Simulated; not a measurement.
An input:

Input:
```yaml
crystal:
  lattice:
    - [-2.0201605841, 2.0201605841, 2.0201605841]
    - [2.0201605841, -2.0201605841, 2.0201605841]
    - [2.0201605841, 2.0201605841, -2.0201605841]
  atoms:
    - { symbol: Y, position: [0.0, 0.0, 0.0] }
kpoints:
  mp_grid: { grid: [14, 14, 14] }
  band_path:
    path:
      - [[0.0, 0.0, 0.0], [0.5, -0.5, 0.5], [0.0, 0.0, 0.5], [0.0, 0.0, 0.0], [0.25, 0.25, 0.25], [0.5, -0.5, 0.5]]  # Γ-H-N-Γ-P-H
      - [[0.25, 0.25, 0.25], [0.0, 0.0, 0.5]]  # P-N
    npoints: 18
basis: { xc_grid: 2 }
hamiltonian:
  xc: pbe
  pseudopotentials: { paw: { folder: ./paw }, kind: paw }
scf:
  n_extra_bands: 8
  convergence: { dr2_threshold: 0.0000000001 }
  occupations: { method: gaussian, width: 0.1 }
checkpoint: { write: metal.run }
output:
  forces: true
  stress: true
  eigenvalues: true
  cutoff_correction: 700 eV
  dos:
    e_range: [-15.0, 12.0]
    de: 0.05
    nscf_kmesh: { grid: [22, 22, 22] }
    projected: { site_lists: { cell: [Y] } }
```

Problem. How many symmetry operations and irreducible k-points will the run report?

Solution. 48 operations, 104 of 2744 k-points.

Problem. With a cutoff of 420 eV, how many plane waves at Γ?

Solution. 627.

It took very roughly 9 core-seconds on shared server cores.

Space group Im-3m (bcc (W type)). The start of the workflow was typed in or built on a structure type; neither database checked (COD, Materials Project) lists it. It is not the phase usual at ambient conditions (space group No. 194). The PBE relaxation kept the symmetry of its start; its stability against distortions is not shown here. The run is not spin-polarised.

Potentials: the earlier of the program's two PAW sets.

The program is a plane-wave DFT code.
